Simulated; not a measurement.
Mn₃Ge:
```yaml
crystal:
  lattice:
    - [4.45304, 0.00000, 0.00000]
    - [0.00000, 5.34928, 0.00000]
    - [0.00000, 0.00000, 9.41167]
  atoms:
    - { symbol: Mn, position: [0.75000, 0.25501, 0.08998] }
    - { symbol: Mn, position: [0.25000, 0.74499, 0.91002] }
    - { symbol: Mn, position: [0.25000, 0.50000, 0.65445] }
    - { symbol: Mn, position: [0.75000, 0.50000, 0.34555] }
    - { symbol: Mn, position: [0.75000, 0.74499, 0.08998] }
    - { symbol: Mn, position: [0.25000, 0.25501, 0.91002] }
    - { symbol: Ge, position: [0.75000, 0.50000, 0.82990] }
    - { symbol: Ge, position: [0.25000, 0.50000, 0.17010] }
    - { symbol: Mn, position: [0.75000, 0.75501, 0.58998] }
    - { symbol: Mn, position: [0.25000, 0.24499, 0.41002] }
    - { symbol: Mn, position: [0.25000, 0.00000, 0.15445] }
    - { symbol: Mn, position: [0.75000, 0.00000, 0.84555] }
    - { symbol: Mn, position: [0.75000, 0.24499, 0.58998] }
    - { symbol: Mn, position: [0.25000, 0.75501, 0.41002] }
    - { symbol: Ge, position: [0.75000, 0.00000, 0.32990] }
    - { symbol: Ge, position: [0.25000, 0.00000, 0.67010] }
```
The run is spin-polarised; directions of the spins, atom by atom: ↑ ↑ ↑ ↑ ↑ ↑ 0 0 ↓ ↓ ↓ ↓ ↓ ↓ 0 0.

Relaxed with r²SCAN. Special points in fractions of this cell's reciprocal vectors: Γ (0.000, 0.000, 0.000); X (0.500, 0.000, 0.000); S (0.500, 0.500, 0.000); Y (0.000, 0.500, 0.000); Z (0.000, 0.000, 0.500); U (0.500, 0.000, 0.500); R (0.500, 0.500, 0.500); T (0.000, 0.500, 0.500).

Question: List the band energies nearest the Fermi level at these points for r²SCAN in a plane-wave PAW code.

Answer: In eV from the Fermi level; about four levels below and three above (degenerate sets whole), none deeper than 8.9 eV; points with the same levels are listed once.

| k | below | above |
|---|---|---|
| Γ ↑ | -0.47 -0.40 -0.09 -0.06 | 0.12 0.23 0.33 |
| X ↑ | -0.36 -0.36 -0.14 -0.14 | 0.29 0.29 0.72 0.72 |
| S ↑ | -0.97 -0.97 -0.24 -0.24 | 0.09 0.09 0.42 0.42 |
| Y ↑ | -0.74 -0.36 -0.28 -0.13 | 0.13 0.19 0.19 |
| Z ↑ | -0.71 -0.45 -0.33 -0.20 | 0.10 0.22 0.28 |
| U ↑ | -0.80 -0.80 -0.24 -0.24 | 0.01 0.01 0.37 0.37 |
| R ↑ | -1.68 -1.68 -0.15 -0.15 | 0.19 0.19 0.49 0.49 |
| T ↑ | -0.81 -0.73 -0.68 -0.08 | 0.05 0.11 0.15 |

Space group Cmcm, an orthorhombic distortion, under the collinear spin order, of hexagonal Mn₃Ge (P6₃/mmc). The workflow started from a Materials Project entry (that database holds measured and hypothetical structures alike); the Crystallography Open Database copy checked does not list it. Its standing as an ambient phase is unchecked. The r²SCAN relaxation kept the symmetry of its start, as lowered by the spin order; whether a distortion lowers the energy is not shown. Spin order of the final state: antiferromagnetic, chosen from 5 collinear starts compared on coarse meshes (ties went to the first, and starts can fall back to one state), not the ground state known for hexagonal Mn₃Ge, which is a non-collinear triangular antiferromagnet; non-collinear orders were not tried, and the levels near the Fermi level hold for the collinear order only. The program gave a warning on the electronic state, which may not be the lowest. Point labels and valley counts follow the cell and symmetry of the run, lower than the named group. Scalar-relativistic: spin–orbit coupling is off unless named, which matters more the heavier the elements.

Potentials: the later of the program's two PAW sets.
